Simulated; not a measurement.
A starting guess for Sn:

```
CELL_PARAMETERS angstrom
      5.96910     3.44626     2.38600
     -5.96910     3.44626     2.38600
      0.00000    -6.89253     2.38600
ATOMIC_POSITIONS crystal
  Sn 0.01710 0.71491 0.51876
  Sn 0.98290 0.28509 0.48124
  Sn 0.51876 0.01710 0.71491
  Sn 0.48124 0.98290 0.28509
  Sn 0.71491 0.51876 0.01710
  Sn 0.28509 0.48124 0.98290
  Sn 0.71285 0.71285 0.71285
  Sn 0.28715 0.28715 0.28715
```

Question: What pressure and largest force component does the unnamed program at the r²SCAN level (PAW) find here?

Answer: -4.6 GPa and 0.28 eV/Å.

Question: Cell and atoms are relaxed under the start's symmetry. What changes?

Answer: The volume shrinks by 14.5 % and the energy changes by -85 meV/atom; space group R-3. Structure at the end of this first relaxation, on a coarse k-mesh:
```
CELL_PARAMETERS angstrom
      5.69100     3.28570     2.24449
     -5.69100     3.28570     2.24449
      0.00000    -6.57140     2.24449
ATOMIC_POSITIONS crystal
  Sn 0.03573 0.72953 0.54023
  Sn 0.96427 0.27047 0.45977
  Sn 0.54023 0.03573 0.72953
  Sn 0.45977 0.96427 0.27047
  Sn 0.72953 0.54023 0.03573
  Sn 0.27047 0.45977 0.96427
  Sn 0.71620 0.71620 0.71620
  Sn 0.28380 0.28380 0.28380
```

The start of the workflow was typed in or built on a structure type; neither database checked (COD, Materials Project) lists it. It is not the phase usual at ambient conditions (space group No. 141). The cell was relaxed with r²SCAN under the symmetry of its start; its stability against distortions is not shown here. Spin–orbit coupling is left out wherever it is not named.

Potentials: the earlier of the program's two PAW sets. The files were generated under PBE; for other functionals the program regenerates the frozen cores, and for LDA and PBEsol the local potential too.
